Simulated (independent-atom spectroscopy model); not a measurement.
**X-ray reflectivity of AlAs / PbS / GaN**

Calculated: specular X-ray reflectivity by Parratt recursion with Névot-Croce roughness and Henke factors; no beam divergence or background; θ is the grazing angle of incidence, not 2θ. Photon energy 10000 eV; layers from the top.

```csv
layer,density (g/cm³),thickness (nm),roughness of its top (nm)
AlAs,3.49,12.5,0.83
PbS,6.58,3.57,0.23
GaN,6.15,substrate,0.98
```

```
θ (°)  log₁₀ R
  0.1    -0.01
 0.15    -0.02
  0.2    -0.04
 0.25    -0.26
  0.3    -1.26
 0.35    -1.49
  0.4    -1.95
 0.45    -2.89
  0.5    -3.66
 0.55    -2.78
  0.6    -2.70
 0.65    -2.96
  0.7    -3.61
 0.75    -4.81
  0.8    -3.78
 0.85    -3.56
  0.9    -3.68
 0.95    -4.07
    1    -4.80
 1.05    -4.73
  1.1    -4.37
 1.15    -4.32
  1.2    -4.49
 1.25    -4.85
  1.3    -5.12
 1.35    -5.00
  1.4    -4.88
 1.45    -4.92
  1.5    -5.09
 1.55    -5.28
  1.6    -5.36
 1.65    -5.33
  1.7    -5.33
 1.75    -5.41
  1.8    -5.53
 1.85    -5.62
  1.9    -5.67
 1.95    -5.69
    2    -5.74
 2.05    -5.81
  2.1    -5.89
 2.15    -5.95
  2.2    -5.99
 2.25    -6.04
  2.3    -6.09
 2.35    -6.15
  2.4    -6.21
 2.45    -6.27
  2.5    -6.32
 2.55    -6.37
```

The reflectivity stays below one half from 0.3° on. Away from its ends the grid shows 5 minima deeper than 0.02 in log₁₀ R, and log₁₀ R is -6.4 at 2.55°.
